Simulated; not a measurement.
Consider the following.

TiGa2:
```
TiGa2
1.0
    0.00000     4.09611     4.61908
    2.63077     0.00000     4.61908
    2.63077     4.09611     0.00000
Ga Ti
4 2
Direct
  0.08384   0.41616   0.08384
  0.41616   0.08384   0.41616
  0.16616   0.83384   0.16616
  0.83384   0.16616   0.83384
  0.75000   0.75000   0.75000
  0.50000   0.50000   0.50000
```

This is the PBE-relaxed structure.

### Question
All from PBE in a plane-wave PAW code, unless another level is named. Estimate the density of states at the Fermi level.

### Answer
1.1 states/eV per atom (mean over ±0.08 eV).

### Question
What about the formation energy from the elements (no fitted shifts)?

### Answer
-0.22 eV/atom.

Space group Fddd. The start of the workflow was typed in or built on a structure type; neither database checked (COD, Materials Project) lists it. Its standing as an ambient phase is unchecked. Symmetry was held in the PBE relaxation; whether a distortion lowers the energy is not shown. The run is not spin-polarised. The references are the lowest solids computed at this level, not always the standard phases. Scalar-relativistic: spin–orbit coupling is off unless named, which matters more the heavier the elements.

Potentials: the later of the program's two PAW sets.
